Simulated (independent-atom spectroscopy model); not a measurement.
Angle-resolved photoemission from 7.8 nm GaN on InP

Model calculation of the angle-resolved photoelectron peak ratio of a uniform film on a substrate, with effective attenuation lengths from TPP-2M inelastic mean free paths (nominal band gaps) corrected for elastic scattering by the single-scattering albedo, Dirac-Hartree-Slater cross sections, magic-angle geometry in the dipole approximation. Angles are from the surface normal. Film GaN (5.43 g/cm³) on InP (4.81 g/cm³), photon energy 9251.7 eV, peaks Ga 2s (film) and In 2p3/2 (substrate).

Attenuation lengths: 10.2 nm for the film peak in the film, 7.36 nm for the substrate peak in the film and 8.48 nm in the substrate.

The ratio is R = R∞·[1 − exp(−d/(L_f cos θ))]/exp(−d/(L_s cos θ)), with L_f and L_s the first two lengths and R∞ = 0.4670 the ratio of the bulk signals, which holds the third.

```
emission angle (°)  film/substrate ratio
                 0                 0.722
                10                 0.742
                20                 0.805
                30                 0.933
                40                  1.18
                45                  1.38
                50                  1.69
                55                  2.19
```
